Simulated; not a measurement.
BaTiO3:
```xyz
5
Lattice="0.0000 2.7939 -2.7991 0.0000 2.7939 2.7991 3.9232 0.0000 0.0000" Properties=species:S:1:pos:R:3 pbc="T T T"
Ba     0.0000     2.7939    -2.7896
Ti     1.9616     2.7939     0.0667
O      1.9616     4.1749     1.3334
O      1.9616     1.4129     1.3334
O      0.0000     2.7939    -0.0565
```

Tensor components refer to the Cartesian frame of this cell.

Task: Give the high-frequency dielectric tensor and the Born effective charge tensors of the independent atoms from DFPT, the unnamed program at the LDA level (PAW).

Result: 
ε∞:
```
6.50  0.00  0.00
0.00  6.30  0.00
0.00  0.00  6.03
```
Z* of atom 1 (Ba), rows: field, columns: displacement, in e:
```
2.77  0.00  0.00
0.00  2.82  0.00
0.00  0.00  2.80
```
Z* of atom 2 (Ti), rows: field, columns: displacement, in e:
```
7.08  0.00  0.00
0.00  6.76  0.00
0.00  0.00  6.23
```
Z* of atom 3 (O), rows: field, columns: displacement, in e:
```
-2.12   0.00   0.00
 0.00  -3.76  -1.64
 0.00  -1.52  -3.47
```
Z* of atom 5 (O), rows: field, columns: displacement, in e:
```
-5.62   0.00   0.00
 0.00  -2.06   0.00
 0.00   0.00  -2.08
```

Space group Amm2. This is a known low-temperature phase of the composition, computed here at zero pressure and temperature. The cell was relaxed with LDA under the symmetry of its start. At this level the phase is dynamically unstable (imaginary phonons). No spin polarisation was allowed. Scalar-relativistic: spin–orbit coupling is off unless named, which matters more the heavier the elements.

Potentials: the later of the program's two PAW sets.
